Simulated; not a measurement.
Al₂ZnTe₄:
```
Al2ZnTe4
1.0
   -2.98095     2.98095     5.88809
    2.98095    -2.98095     5.88809
    2.98095     2.98095    -5.88809
Al Zn Te
2 1 4
Direct
  0.25000   0.75000   0.50000
  0.50000   0.50000   0.00000
  0.00000   0.00000   0.00000
  0.63237   0.13404   0.03484
  0.86596   0.90081   0.49833
  0.09919   0.59753   0.96516
  0.40247   0.36763   0.50167
```

Cartesian axes are those of the cell as given.

Task: Give the high-frequency dielectric tensor and the Born effective charge tensors of the independent atoms from DFPT, DFT-PBEsol with PAW potentials.

Result: 
ε∞:
```
8.69  0.00  0.00
0.00  8.69  0.00
0.00  0.00  8.73
```
Z* of atom 1 (Al), rows: field, columns: displacement, in e:
```
 2.23   0.06   0.00
-0.06   2.23   0.00
 0.00   0.00   2.73
```
Z* of atom 2 (Al), rows: field, columns: displacement, in e:
```
 2.43  -0.48   0.00
 0.48   2.43   0.00
 0.00   0.00   2.31
```
Z* of atom 3 (Zn), rows: field, columns: displacement, in e:
```
 2.09   0.28   0.00
-0.28   2.09   0.00
 0.00   0.00   1.88
```
Z* of atom 4 (Te), rows: field, columns: displacement, in e:
```
-1.78   0.48  -0.46
 0.40  -1.59  -0.37
-0.42  -0.42  -1.73
```

Space group I-4. The first step of the workflow began from a Materials Project structure, measured or hypothetical; the Crystallography Open Database files this formula in space group No. 82, but the cells were not matched. Its standing as an ambient phase is unchecked. Symmetry was held in the PBEsol relaxation; its stability against distortions is not shown here. Spin–orbit coupling is left out wherever it is not named.

Potentials: the later of the program's two PAW sets.
